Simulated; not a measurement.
**ZnCd2Se3 and its competing phases**

Computed with an electronic-structure code, DFT PBE, scalar-relativistic, plane waves, PAW. Settings: cutoff 420 eV, Γ-centred meshes spaced at most about 0.3 Å⁻¹ (2π included), Gaussian smearing. No spin polarisation.

Formation energies are uncorrected and refer to the elements' standard structures at the same level.

Temperature and zero-point effects are left out. The reference form of Se is held partly by dispersion forces, which this level lacks.

The competitors are the elements and 9 reference phases of this chemical system (from databases or known types, among them CdSe, CdSe2, Zn3Cd, Zn3CdSe4, Zn4CdSe5, ZnCd3Se4, ZnCdSe2, ZnSe), relaxed at the same level; other known phases may be missing.

The candidate was reached from: Zn and Cd ordered on zinc blende sites.

```xyz
6
Lattice="-2.1271 2.1271 9.1344 2.1271 -2.1271 9.1344 2.1271 2.1271 -9.1344" Properties=species:S:1:pos:R:3 pbc="T T T"
Zn    0.0000    0.0000    9.1344
Cd    0.0000    0.0000   15.3102
Cd    0.0000    0.0000    2.9586
Se    2.1271    0.0000    7.7919
Se    2.1271    0.0000    1.3425
Se    0.0000    2.1271    4.5672
```

The lowest competing mixture at this composition:

```json
{"phase": "CdSe", "space group": "F-43m (No. 216)", "source": "Materials Project", "share of atoms": "0.6667", "ΔE_f (eV/atom)": "-0.633"}
{"phase": "ZnSe", "space group": "F-43m (No. 216)", "source": "Materials Project", "share of atoms": "0.3333", "ΔE_f (eV/atom)": "-0.713"}
```

Question: What are the hull's energy here, the candidate's formation energy and its margin?

Answer: The hull lies at -0.660 eV/atom, the weighted sum of the last column. The candidate has -0.647 eV/atom, which is 13 meV/atom above it (12 meV/atom from unrounded values). The candidate matches no cell in the subsets of the Crystallography Open Database and the Materials Project at hand. That margin is within the range where metastable phases are often made. Whether it is a true minimum wasn't tested by phonons.
